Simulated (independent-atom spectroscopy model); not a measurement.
**X-ray reflectivity of La₂O₃ / Si**

Simulated: specular X-ray reflectivity by Parratt recursion with Névot-Croce roughness and Henke factors; no beam divergence or background; θ is the grazing angle of incidence, not 2θ. Photon energy 8047.8 eV; layers from the top.

```csv
layer,density (g/cm³),thickness (nm),roughness of its top (nm)
La₂O₃,6.12,46.9,0.31
Si,2.33,substrate,0.55
```

```
θ (°)  log₁₀ R
 0.07    -0.03
 0.09    -0.04
 0.11    -0.04
 0.13    -0.05
 0.15    -0.06
 0.17    -0.08
 0.19    -0.09
 0.21    -0.10
 0.23    -0.12
 0.25    -0.15
 0.27    -0.18
 0.29    -0.23
 0.31    -0.31
 0.33    -0.48
 0.35    -0.68
 0.37    -0.92
 0.39    -1.06
 0.41    -1.17
 0.43    -1.43
 0.45    -1.44
 0.47    -1.48
 0.49    -1.76
 0.51    -1.85
 0.53    -1.74
 0.55    -1.87
 0.57    -2.18
 0.59    -2.13
 0.61    -2.01
 0.63    -2.17
 0.65    -2.49
 0.67    -2.40
 0.69    -2.25
 0.71    -2.38
 0.73    -2.73
 0.75    -2.69
 0.77    -2.48
 0.79    -2.54
 0.81    -2.87
 0.83    -2.99
 0.85    -2.73
 0.87    -2.69
 0.89    -2.94
 0.91    -3.24
 0.93    -3.01
 0.95    -2.86
 0.97    -3.00
 0.99    -3.36
 1.01    -3.33
 1.03    -3.07
 1.05    -3.08
```

The reflectivity stays below one half from 0.31° on. Away from its ends the grid shows 7 minima deeper than 0.02 in log₁₀ R, and log₁₀ R is -3.1 at 1.05°.
